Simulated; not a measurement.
Free-standing sheets of RuF3, BiI3-type layer and Bi2NiTe4, MnBi2Te4-type layer are relaxed with r²SCAN+D4 (plane waves, PAW). Aligned at the vacuum level, what band offsets and what type of junction result?

RuF3: VBM -6.70, CBM -6.28 eV; Bi2NiTe4: VBM -4.84, CBM -4.25 eV. Valence offset 1.86 eV (Bi2NiTe4 higher), conduction offset 2.03 eV (RuF3 lower): type III (broken gap).

Mismatch of the primitive lattice constants: 5.198 against 4.223 Å, 23.1 %.

Natural alignment of Kohn–Sham levels: no interface dipole, strain or quasiparticle shift.

Spin orders computed, not proven ground states: RuF3, BiI3-type layer ferromagnetic; Bi2NiTe4, MnBi2Te4-type layer ferromagnetic. All cells were relaxed under the symmetry of their starts (and spin orders); stability against distortions was not tested throughout. Scalar-relativistic: spin–orbit coupling is off unless named, which matters more the heavier the elements. Constructed layers (a layer type filled with these elements): RuF3, BiI3-type layer; Bi2NiTe4, MnBi2Te4-type layer.

Potentials: the later of the program's two PAW sets.
